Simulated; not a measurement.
A decomposition energy, worked out: LiCa3

Theory: DFT PBE, scalar-relativistic, plane waves, PAW. All cells share a 420 eV cutoff and Γ-centred k meshes spaced at most about 0.3 Å⁻¹ (about 0.25 or finer for metals, 2π included). No spin polarisation.

Formation energies are uncorrected and refer to the elements' standard structures at the same level.

Temperature and zero-point effects are left out.

A trial structure of LiCa3 (reached from: 4-, 6-connected net of one element, guests in its cages; relaxed: space group P-6m2 (No. 187), a = 3.861 Å, c = 11.753 Å) has a formation energy of 0.057 eV/atom. At its composition the lowest mixture among the elements and 2 reference phases computed alike (others may be missing) consists of these:

| phase | source | ΔE_f (eV/atom) |
| --- | --- | --- |
| Ca (solid) | element | 0.000 |
| Li2Ca (P6_3/mmc) | Materials Project | -0.020 |

Problem. Write the balanced decomposition and find its energy per atom, per formula unit and per mole of formula units.

Solution. Balancing Li and Ca gives 2 LiCa3 → 5 Ca + Li2Ca. The left side holds 8 atoms, and the products take 5/8 (Ca) and 3/8 (Li2Ca) of them. The mixture therefore lies at 5/8 × (0.000) + 3/8 × (-0.020) = -0.008 eV/atom. The reaction energy is -0.008 − (0.057) = -0.065 eV/atom. Times 4 atoms that is -0.260 eV per LiCa3, and times 96.485 it is -25 kJ per mole of LiCa3. Decomposition is downhill, so the trial structure is unstable against this mixture.
